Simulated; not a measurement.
According to PBEsol in a plane-wave PAW code, Ti$_{3}$C$_{2}$O$_{2}$ in the trigonal phase (P-3m1; O on 2c, Ti on 2d, C on 2d, Ti on 1a) relaxes to a = 3.005 Å, c = 10.665 Å. O has 3 nearest neighbours from 1.96 Å (trigonal pyramidal); C has 6 nearest neighbours from 2.14 Å (octahedral). Against the elements it lies at -1.74 eV/atom, with no fitted shifts.

Electronic character: metallic (no gap). The magnetic state found is non-magnetic (starting moments vanished).

The relaxed-ion elastic constants in GPa are C11 = 371, C12 = 99.5, C13 = 0.5, C14 = 0.2, C33 = 3.0, C44 = -1.0. The highest mode at Γ lies at 93.2 meV.

The start of the workflow was typed in or built on a structure type; neither database checked (COD, Materials Project) lists it. Its standing as an ambient phase is unchecked. Symmetry was held in the PBEsol relaxation; of distortions, only those at the zone centre were tested. The workflow began spin-polarised and lost its moments. A crystal of weakly bound layers computed without a dispersion correction: the cell and the soft elastic constants depend strongly on that. The compound may be a true metal, but semilocal functionals without U, or a wrong spin order, can also close a gap. As this level gives no gap, shear constants depend on the k-mesh and smearing (Fermi–Dirac, 0.1 eV here). The references are the lowest solids computed at this level, not always the standard phases (solids in place of the gases).

Potentials: the later of the program's two PAW sets.
